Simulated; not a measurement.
# What DFT gives for EuF$_{2}$

```
CELL_PARAMETERS angstrom
0.00000 2.95922 2.95922
2.95922 0.00000 2.95922
2.95922 2.95922 0.00000
ATOMIC_POSITIONS crystal
Eu 0.00000 0.00000 0.00000
F 0.25000 0.25000 0.25000
F 0.75000 0.75000 0.75000
```

Method: LDA, collinear spin; PAW, plane waves to 420 eV, 7×7×7 Γ-centred mesh, fermi-dirac occupations (width 0.1 eV), atoms fixed.

Magnetic state (reached from a saved solution, and it need not be the lowest): Eu1 up.

**Charges.** Bader charges in e: Eu +1.69, F -0.84. In the mean Eu gives up most and F takes most.
**Moments.** Eu1 +6.91 μB of spin moment in Bader basins; net size 6.98 μB a cell.
**Electronic structure.** It is a metal, with about 0.099 states/eV a cell as the mean within 0.25 eV of the Fermi level, mostly Eu s (71 %) and F s (15 %).
**Contacts.** Eu–F at 2.56 Å: least valence density 0.22 e/Å³ and ELF 0.08 there. F–F at 2.96 Å: least valence density 0.07 e/Å³ and ELF 0.03 there. These are pseudo-fields; inside the PAW spheres they differ from the all-electron ones.

Origin: a known structure type with other elements, at an estimated volume, so it need not be a known compound. Caveats: semilocal functionals often miss the gap of such magnets; f shells without a U or exact exchange are poorly placed.

Run time: the run behind this (3 atoms in its input) needed 14 s of wall time on one thread (processor not recorded). The program was a development build.
